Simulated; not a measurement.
Ga2PN in space group P3m1 (No. 156; Ga on 1a, Ga on 1c, P on 1a, N on 1c), the unnamed program at the PBEsol level (PAW), all energies at zero smearing, with the estimated change up to a 700 eV cutoff added, with one set of potentials and settings (totals compare only within such a set). Cell of 4 atoms (2 Ga, 1 P, 1 N): -8605.823 eV.

```
element            reference phase  E (eV/atom)
-------  -------------------------  -----------
Ga       Cmce, 4 atoms in the cell   -3743.2073
P        Cmce, 4 atoms in the cell    -740.0363
N        Pa-3, 8 atoms in the cell    -378.4910
```

Formation energy per atom, worked out: (-8605.823 − 2×(-3743.2073) − 1×(-740.0363) − 1×(-378.4910))/4 = -0.220 eV/atom (-21 kJ per mol of atoms), at 0 K, without zero-point energy or fitted corrections.

The start of the workflow was typed in or built on a structure type; neither database checked (COD, Materials Project) lists it. Whether it is the stable phase at ambient conditions was not checked. Symmetry was held in the PBEsol relaxation; whether a distortion lowers the energy is not shown. The references are the lowest solids computed at this level, not always the standard phases (solids in place of the gases).

Potentials: the earlier of the program's two PAW sets. The files were generated under PBE; for other functionals the program regenerates the frozen cores, and for LDA and PBEsol the local potential too.
